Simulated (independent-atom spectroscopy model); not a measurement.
k-ratios are calculated against notional pure-element standards by Monte Carlo with 8000 tracks; absorption is included, secondary fluorescence is not, and H to Be give no line.

Question: At 5 keV and take-off angle 40° a compound of density 4.581 g/cm³ gives the k-ratios Y Lα 0.522, Si Kα 0.452. It holds only these elements. What is its simplest formula?

Answer: The composition follows by iterating the matrix correction: YSi₂, with mass fractions Y 61.3 %, Si 38.7 %. The matrix corrections, mass fraction over k-ratio, are Y 1.17, Si 0.86; the escaping fractions of the generated X-rays are Y 0.94, Si 0.97.

Run: 0.21 s of CPU time on 1 thread of Intel(R) Xeon(R) Processor @ 2.60GHz (shared host), peak memory 0.87 GiB. The time includes the standards where they had not yet been cached.
